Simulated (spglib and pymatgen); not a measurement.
## Ba2ZnN2 in I4/mmm

Space group I4/mmm (No. 139); a = b = 4.197 Å, c = 12.984 Å, α = β = γ = 90.00°

| atom | site | symmetry | x | y | z |
|---|---|---|---|---|---|
| Ba | 4e | 4mm | 0.0000 | 0.0000 | 0.3453 |
| Zn | 2a | 4/mmm | 0.0000 | 0.0000 | 0.0000 |
| N | 4e | 4mm | 0.0000 | 0.0000 | 0.1407 |

### Question
Generate every atomic position in the conventional cell.

### Answer
10 atoms, in fractional coordinates:

```tsv
atom	x	y	z
Ba	0.0000	0.0000	0.3453
Ba	0.0000	0.0000	0.6547
Ba	0.5000	0.5000	0.1547
Ba	0.5000	0.5000	0.8453
Zn	0.0000	0.0000	0.0000
Zn	0.5000	0.5000	0.5000
N	0.0000	0.0000	0.1407
N	0.0000	0.0000	0.8593
N	0.5000	0.5000	0.3593
N	0.5000	0.5000	0.6407
```

Coordinates from mp-9307 of the Materials Project (computed, not measured). (spglib and pymatgen; tolerance 0.01 Å.)
